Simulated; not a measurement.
Al₂O₃:
Space group R3m, hexagonal axes (No. 160); a = 3.003 Å, b = 3.003 Å, c = 17.340 Å, α = 90.00°, β = 90.00°, γ = 120.00°

```
atom  site  symmetry       x       y       z
----  ----  --------  ------  ------  ------
Al      3a        3m  0.0000  0.0000  0.1931
Al      3a        3m  0.0000  0.0000  0.6933
O       3a        3m  0.0000  0.0000  0.0281
O       3a        3m  0.0000  0.0000  0.5821
O       3a        3m  0.0000  0.0000  0.8065
```
(The calculation used a cell of 5 atoms; values per cell refer to that cell.)

Relaxed at zero pressure with the unnamed program at the r²SCAN level (PAW).

Problem. The volume is lowered by 6 % and shape and atoms relax at that volume. What pressure results, and how do the axes share the change?

Solution. 16.3 GPa; a -1.8 %, b -1.8 %, c -2.5 %; the energy rises by 26 meV/atom.

Problem. The gap sampled on the k-mesh is 5.07 eV before. And after?

Solution. 5.62 eV.

Problem. Give the new structure.

Solution. 
Space group R3m, hexagonal axes (No. 160); a = 2.948 Å, b = 2.948 Å, c = 16.914 Å, α = 90.00°, β = 90.00°, γ = 120.00°

```json
[
 {"atom": "Al", "site": "3a", "symmetry": "3m", "x": "0.0000", "y": "0.0000", "z": "0.1931"},
 {"atom": "Al", "site": "3a", "symmetry": "3m", "x": "0.0000", "y": "0.0000", "z": "0.6935"},
 {"atom": "O", "site": "3a", "symmetry": "3m", "x": "0.0000", "y": "0.0000", "z": "0.0280"},
 {"atom": "O", "site": "3a", "symmetry": "3m", "x": "0.0000", "y": "0.0000", "z": "0.5823"},
 {"atom": "O", "site": "3a", "symmetry": "3m", "x": "0.0000", "y": "0.0000", "z": "0.8062"}
]
```

The phase is kept; no other phase was compared at this pressure.

The first step of the workflow began from a Materials Project structure, measured or hypothetical; the Crystallography Open Database copy checked does not list it. It is not the phase usual at ambient conditions (space group No. 167). The r²SCAN relaxation kept the symmetry of its start; its stability against distortions is not shown here.

Potentials: the later of the program's two PAW sets.
